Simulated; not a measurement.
Cu:
```
Cu
1.0
    3.87358     0.00000     0.00000
   -1.93679     3.35462     0.00000
    0.00000     0.00000    26.00000
Cu
2
Cartesian
  0.00000   2.23641  13.00000
  1.93679   1.11821  13.00000
```
Free-standing layer in the xy plane with vacuum along z and no interaction between images.

Relaxed with r²SCAN+D4.

All from DFT-r²SCAN+D4 with PAW potentials, unless another level is named. Give the electronic character.

metallic.

Predict the work function.

4.93 eV.

Space group P6/mmm (flat honeycomb-type). The layer was typed in or built on a layer type; whether it exists free-standing was not checked. It is flat by the symmetry kept. The r²SCAN+D4 relaxation kept the symmetry of its start. At this level the flat layer is dynamically unstable (imaginary phonons). No spin polarisation was allowed. The pairwise dispersion correction was not fitted to metals.

Potentials: the later of the program's two PAW sets.
